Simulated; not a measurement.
VO2:
```
VO2
1.0
    4.58405     0.00000     0.00000
    0.00000     4.58405     0.00000
    0.00000     0.00000     2.83810
V O
2 4
Cartesian
  0.00000   0.00000   0.00000
  2.29203   2.29203   1.41905
  1.37555   1.37555   0.00000
  3.66758   0.91647   1.41905
  0.91647   3.66758   1.41905
  3.20850   3.20850   0.00000
```
The run is spin-polarised.

This is the PBE-relaxed structure.

All from PBE (plane waves, PAW), unless another level is named. Estimate the magnetic order.

ferromagnetic.

Space group P4_2/mnm (rutile). This is a known high-temperature phase of the composition, computed here at zero pressure and temperature. Symmetry was held in the PBE relaxation; its stability against distortions is not shown here. Spin order of the final state: ferromagnetic, chosen from 5 collinear starts compared on coarse meshes (ties went to the first, and starts can fall back to one state), not a proven ground state. No Hubbard U is applied.

Potentials: the later of the program's two PAW sets.
